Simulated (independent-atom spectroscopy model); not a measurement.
Calculated thin-foil intensities (RBEB ionisation, xraylib yields and rates) for an ideal detector. Only a fixed set of main lines is modelled (Kα, Kβ; from Sc Lℓ, Lη, Lα, Lβ1-4,6,15, Lγ1-3; from Gd Mα and Mβ, which are rough), and Siegbahn partners within 80 eV are merged at their weighted mean. Lines under 0.5 % are left out. Conditions: 80 keV beam, spectrum up to 10 keV.

Problem. Every element of the compound shows at least one peak. Which elements are present, and in what ratio?

```
energy (keV)  relative intensity
       1.348                70.1
       1.388                24.8
       2.347               100.0
       2.444                51.5
       2.634                 2.3
       2.806                0.69
       2.984                62.0
       3.151                23.5
       3.223                 5.7
       3.348                 5.7
       3.520                 2.2
       3.747                 1.0
       5.943                 2.2
       6.716                51.9
       6.790                0.59
       7.471                 4.3
       7.526                22.5
       7.635                0.52
       7.653                 5.9
       7.910                 8.8
       8.757                 4.0
       9.072                 2.5
       9.184                 2.5
```

In this model the signal per atom, relative to the largest, is 0.701 for the peak at 1.348, 1.00 for the peak at 2.347, 0.620 for the peak at 2.984.

Solution. HoAgPb. Assignments: 1.348 Ho Mα1,2, 1.388 Ho Mβ, 2.347 Pb Mα1,2, 2.444 Pb Mβ, 2.634 Ag Lℓ, 2.806 Ag Lη, 2.984 Ag Lα1,2, 3.151 Ag Lβ1, 3.223 Ag Lβ3,4, 3.348 Ag Lβ2,15, 3.520 Ag Lγ1, 3.747 Ag Lγ2,3, 5.943 Ho Lℓ, 6.716 Ho Lα1,2, 6.790 Ho Lη, 7.471 Ho Lβ4, 7.526 Ho Lβ1, 7.635 Ho Lβ6, 7.653 Ho Lβ3, 7.910 Ho Lβ2,15, 8.757 Ho Lγ1, 9.072 Ho Lγ2,3, 9.184 Pb Lℓ. Intensity over signal per atom gives Ho 70.1/0.701 ≈ 100, Pb 100.0/1.00 ≈ 100, Ag 62.0/0.620 ≈ 100, in the ratio 1 : 1 : 1.
